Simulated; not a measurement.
Ba:
```yaml
crystal:
  lattice:
    - [-2.43831, 2.43831, 2.43831]
    - [2.43831, -2.43831, 2.43831]
    - [2.43831, 2.43831, -2.43831]
  atoms:
    - { symbol: Ba, position: [0.00000, 0.00000, 0.00000] }
```

Relaxed with PBEsol. Special points in fractions of this cell's reciprocal vectors: Γ (0.000, 0.000, 0.000); H (0.500, -0.500, 0.500); N (0.000, 0.000, 0.500); P (0.250, 0.250, 0.250).

**Question.** List the band energies nearest the Fermi level at these points for PBEsol in a plane-wave PAW code.

**Answer.** In eV from the Fermi level; about four levels below and three above (degenerate sets whole), none deeper than 8.9 eV; points with the same levels are listed once.

| k | below | above |
|---|---|---|
| Γ | -2.79 | 1.92 1.92 1.92 |
| H | -0.65 -0.65 | 4.33 4.33 4.33 |
| N | -0.95 | 0.67 1.51 3.46 |
| P | – | 0.61 0.61 0.61 |

Space group Im-3m (bcc (W type)). Symmetry was held in the PBEsol relaxation. Scalar-relativistic: spin–orbit coupling is off unless named, which matters more the heavier the elements.

Potentials: the earlier of the program's two PAW sets. The files were generated under PBE; for other functionals the program regenerates the frozen cores, and for LDA and PBEsol the local potential too.
